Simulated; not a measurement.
This input for RbAcTe₂ in the NaFeO2-type structure was spoiled on purpose:

```yaml
crystal:
  lattice:
    - [2.40197655322, 1.386781809589, 8.4124414387]
    - [-2.40197655322, 1.386781809589, 8.4124414387]
    - [0.0, -2.773563619177, 8.4124414387]
  atoms:
    - { symbol: Rb, position: [0.5, 0.5, 0.5] }
    - { symbol: Ac, position: [0.0, 0.0, 0.0] }
    - { symbol: Te, position: [0.2616174496, 0.2616174496, 0.2616174496] }
    - { symbol: Te, position: [0.7383825504, 0.7383825504, 0.7383825504] }
basis:
  ecutwfc: 600
  ecutrho_ratio: 5
kpoints:
  mp_grid: { grid: [6, 6, 6] }
hamiltonian:
  xc: pbesol
scf:
  occupation: { method: gaussian, width: 0.05 }
  max_iter: 50
output:
  forces: true
  stress: true
```

Launched as:
```sh
dft run input.yaml --threads 4 --pin off --max-ram 4096MiB --backend cpu --events-out ev --progress --plain --runs-dir out
```

Problem. What is wrong with it?

Solution. A misspelt key. Against the sound input: scf.occupations: "occupations" → "occupation" (the cap on iterations is only a precaution).

What the program printed:

```
Error: YAML parse error: error: line 19 column 3: unknown field `occupation`, expected one of max_iter, algorithm, n_extra_bands, self_checks, convergence, lower_state_search, omitted_lower_state_checks, lower_solution_reach, mixing, occupations, eigensolver, initial_density, exx
  --> <input>:19:3
   |
```

The input was refused before any iteration. Run time: 0.03 s on 4 threads of Arm Neoverse N1 (shared host), peak memory 0.021 GiB. The run before the change (PBEsol, 600 eV, 6×6×6 mesh) gave:

| run | P (GPa) | gap on the mesh (eV) | cell moment (μB) | largest force component (eV/Å) |
| --- | --- | --- | --- | --- |
| sound | 0.0 | 1.76 | – | 0.008 |

The cell came from substitution into a structure type; whether the compound takes it is for experiment to say.

Of that run: Kohn–Sham gaps of semilocal functionals lie under measured ones, often by a third or more.
